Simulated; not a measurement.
## Relaxing RbAu₅

Computed with DFT r2SCAN, scalar-relativistic, plane waves, PAW. Settings: 500 eV cutoff, 6×6×8 k-mesh, Gaussian smearing of 0.10 eV, no spin polarisation.

What was changed: biaxial strain in the a-b plane, c and atoms relaxed: -3.0 %.

Spin–orbit coupling is left out, which can shift energies with elements as heavy as these.

Command:

```bash
dft run input.yaml --threads 1 --pin off --max-ram 2560MiB --backend cpu --events-out ev --progress --plain --runs-dir out
```

Input:

```yaml
crystal:
  lattice:
    - [5.6909836986, 0.0, 0.0]
    - [-2.8454918493, 4.9285364555, 0.0]
    - [0.0, 0.0, 4.519007606]
  atoms:
    - { symbol: Rb, position: [0.0, 0.0, 0.0] }
    - { symbol: Au, position: [0.3333333333, 0.6666666667, 0.0] }
    - { symbol: Au, position: [0.6666666667, 0.3333333333, 0.0] }
    - { symbol: Au, position: [0.5, 0.0, 0.5] }
    - { symbol: Au, position: [0.5, 0.5, 0.5] }
    - { symbol: Au, position: [0.0, 0.5, 0.5] }
basis:
  ecutwfc: 500
kpoints:
  mp_grid: { grid: [6, 6, 8] }
hamiltonian:
  xc: r2scan
scf:
  occupations: { method: gaussian, width: 0.1 }
output:
  forces: true
  stress: true
  eigenvalues: true
  write_density: true
  write_potential: true
  elf: true
  volumetric_format: npy
relax:
  adjacent_minimum: "off"
  f_tol: 0.008
  max_steps: 40
  cell: { stress_tol: 0.015, fix: [a, b, gamma] }
```

F is the free energy. Steps run on the plane waves of an earlier cell, but the last one, and at times one on the way, on a freshly chosen basis, so a repeated geometry can differ a little in energy. The held parts of the cell keep their stress, so P needn't end at zero.

Steps:

```tsv
step	F − F(1) (eV)	largest force component (eV/Å)	V (Å³/atom)	P (GPa)
1	0.0000	0.000	21.125	3.23
2	-0.0025	0.000	21.479	1.22
3	-0.0066	0.000	21.334	2.00
4	-0.0066	0.000	21.327	2.05
5	-0.0071	0.000	21.327	2.05
```

Relaxed structure:

```xyz
6
Lattice="5.6910 0.0000 0.0000 -2.8455 4.9285 0.0000 0.0000 0.0000 4.5622" Properties=species:S:1:pos:R:3 pbc="T T T"
Rb    0.0000    0.0000    0.0000
Au    0.0000    3.2857    0.0000
Au    2.8455    1.6428    0.0000
Au    2.8455    0.0000    2.2811
Au    1.4227    2.4643    2.2811
Au   -1.4227    2.4643    2.2811
```

The structure is hexagonal, space group P6/mmm (No. 191). Conventional cell: a = 5.691 Å, b = 5.691 Å, c = 4.562 Å, α = 90.00°, β = 90.00°, γ = 120.00°. Around Rb (site symmetry 6/mmm) lie 18 Au at 3.29 to 3.65 Å. Au (site symmetry -6m2) is surrounded by 6 Au at 2.81 Å. Au (site symmetry mmm) is surrounded by 8 Au at 2.81 to 2.85 Å.

The run converged. It took 2.3 min on 1 thread of Arm Neoverse V2 (shared host), peak memory 0.84 GiB.